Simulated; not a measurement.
# CsAtCl2 (space group R-3m, from a cell of CsICl2)

Computed with an electronic-structure code (plane waves, PAW, 600 eV cutoff): PBEsol, scalar-relativistic, no spin polarisation, Γ-centred 6×6×6 mesh, 0.05 eV Gaussian smearing. The datasets are the program's generated set soft_2.

```cif
data_structure
_symmetry_space_group_name_H-M 'R-3m:H'
_symmetry_Int_Tables_number 166
_cell_length_a 6.2509
_cell_length_b 6.2509
_cell_length_c 12.5902
_cell_angle_alpha 90.000
_cell_angle_beta 90.000
_cell_angle_gamma 120.000
_cell_volume 426.04
loop_
_atom_site_label
_atom_site_type_symbol
_atom_site_symmetry_multiplicity
_atom_site_Wyckoff_symbol
_atom_site_fract_x
_atom_site_fract_y
_atom_site_fract_z
_atom_site_occupancy
Cs1 Cs 3 a 0.00000 0.00000 0.00000 1
At1 At 3 b 0.33333 0.66667 0.16667 1
Cl1 Cl 6 c 0.33333 0.66667 0.95879 1
```

The start was a prototype's sites filled with these elements, not a measured cell.

The cell above was scaled in volume, and shape and atoms were relaxed at each volume within its symmetry. Energies are counted from the cell above.

| V (Å³/atom) | ΔE (meV/atom) | P (GPa) |
| --- | --- | --- |
| 34.08 | 2.3 | 0.55 |
| 34.79 | 0.6 | 0.26 |
| 35.50 | 0.0 | -0.01 |
| 36.21 | 0.5 | -0.21 |
| 36.92 | 1.8 | -0.40 |

What do the points give for the equilibrium volume, the bulk modulus and its pressure derivative (third-order Birch–Murnaghan)?

V0 = 35.52 Å³/atom, B0 = 11.6 GPa, B0′ isn't fixed: the energies give 6.8, and a fit of the pressures differs by over 0.35.

B0·V0 = 11.6 GPa × 35.52 Å³ = 2.58 eV/atom sets the scale: near the minimum ΔE ≈ ½ B0 V0 x², with x = V/V0 − 1, and a pressure of 0.12 GPa squeezes the volume by about 1 %. At the ends of the curve: x = −4.0 % predicts 2.1 meV/atom and the run gives 2.3; x = +4.0 % predicts 2.0 meV/atom and the run gives 1.8. The lopsidedness is anharmonic: atoms resist being pushed together more than being pulled apart.

 Spin–orbit coupling, which matters for such heavy elements, is left out. The cutoff lies a little under the one recommended for one of the datasets.

Wall time of the runs with 4 atoms in the input, where recorded: PBEsol single point, 15 s; PBEsol fixed-volume relaxation (4 runs), 15 to 19 s each. They ran on 4 threads (processor not recorded). The times give a sense of scale, and aren't a controlled comparison. The program was a development build.
